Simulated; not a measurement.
Relaxed candidate structures of Bi₂Se₃:

A. P-3m1 (No. 164), hP5; a = b = 4.130 Å, c = 9.822 Å, α = β = 90.00°, γ = 120.00°; Se 2d (0.667, 0.333, 0.143); Bi 2d (0.333, 0.667, 0.304); Se 1b (0.000, 0.000, 0.500)

B. R-3m, hexagonal axes (No. 166), hR5; a = 4.1444 Å, b = 4.1444 Å, c = 28.4455 Å, α = 90.00°, β = 90.00°, γ = 120.00°; Bi 6c (0.000, 0.000, 0.401); Se 3a (0.000, 0.000, 0.000); Se 6c (0.000, 0.000, 0.211)

C. P-3m1 (No. 164), hP10; a = b = 4.130 Å, c = 20.039 Å, α = β = 90.00°, γ = 120.00°; Se 2d (0.333, 0.667, 0.062); Bi 2c (0.000, 0.000, 0.141); Se 2d (0.667, 0.333, 0.238); Bi 2d (0.333, 0.667, 0.334); Se 2c (0.000, 0.000, 0.413)

D. P6₃/mmc (No. 194), hP10; a = b = 4.1180 Å, c = 21.1449 Å, α = β = 90.00°, γ = 120.00°; Se 4f (0.667, 0.333, 0.166); Bi 4f (0.333, 0.667, 0.091); Se 2a (0.000, 0.000, 0.000)

Rank these by energy per atom (lowest first), as PBE-D3(BJ) (plane waves to 420 eV, PAW, scalar-relativistic) gives it.

B (reference, the lowest of the structures calculated here), A (+0.011 eV/atom), C (+0.016 eV/atom), D (+0.034 eV/atom)

Each run could gain symmetry but not lose that of its start, so entries can be saddle points. From databases, or of a type measured for this composition: R-3m, hR5; the others are generated cells (placed on structure types, drawn at random, substituted or restacked) that were not matched to a known phase here. Static energies at zero pressure. The runs use different k-meshes, so differences are rounded accordingly. No spin polarisation in the result. Without spin-orbit coupling the bands of the heavy element are not split, so the gap can be far off. Gaps of cells over 8 atoms come from the SCF mesh and high-symmetry points alone.
